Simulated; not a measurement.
Nb₂OSTe:
```xyz
5
Lattice="4.0897 0.0000 0.0000 0.0000 4.0897 0.0000 0.0000 0.0000 34.0000" Properties=species:S:1:pos:R:3 pbc="T T F"
O      0.0000     0.0000    16.2411
Nb     2.0448     0.0000    16.7897
Nb     0.0000     2.0448    16.7897
Te     2.0448     2.0448    18.8155
S      2.0448     2.0448    15.1845
```
The layer is periodic in x and y and isolated along z.

Relaxed with PBE. Special points in fractions of this cell's reciprocal vectors: M (0.500, 0.500, 0.000); Γ (0.000, 0.000, 0.000); X (0.000, 0.500, 0.000).

**Question.** List the band energies nearest the Fermi level at these points for the unnamed program at the PBE with spin–orbit coupling level (PAW).

**Answer.** In eV from the Fermi level; about four levels below and three above (degenerate sets whole), none deeper than 8.9 eV; points with the same levels are listed once.

```
k                    below                above
-  -----------------------  -------------------
M  -1.29 -1.29 -0.51 -0.51  1.38 1.38 1.88 1.88
Γ  -1.77 -1.77 -0.28 -0.28  0.27 0.27 1.64 1.64
X  -0.67 -0.67 -0.14 -0.14  0.15 0.15 0.64 0.64
```

Space group P4mm (V2Se2O-type). The layer was typed in or built on a layer type; whether it exists free-standing was not checked. The PBE relaxation kept the symmetry of its start; whether a distortion lowers the energy is not shown. The workflow began spin-polarised and lost its moments.

Potentials: the later of the program's two PAW sets.
